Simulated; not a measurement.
### Question
Each is relaxed and computed with r²SCAN (plane waves, PAW). Which is the only one with a gap?
A. BaC2, R-3m (Ba on 3a, C on 6c)
B. Ti3InC, anti-perovskite
C. TiC, rock salt
D. Y3GaC, anti-perovskite

### Answer
A, BaC2, R-3m (Ba on 3a, C on 6c). BaC2: gap 1.79 eV (indirect); Y3GaC: metal; TiC: metal; Ti3InC: metal. Standing as an ambient phase not checked: BaC2, R-3m (Ba on 3a, C on 6c); Y3GaC, anti-perovskite; Ti3InC, anti-perovskite. All cells were relaxed under the symmetry of their starts (and spin orders); stability against distortions was not tested throughout. Rows with no word on spin ran without spin polarisation. Spin–orbit coupling is left out wherever it is not named.

Potentials: the later of the program's two PAW sets.
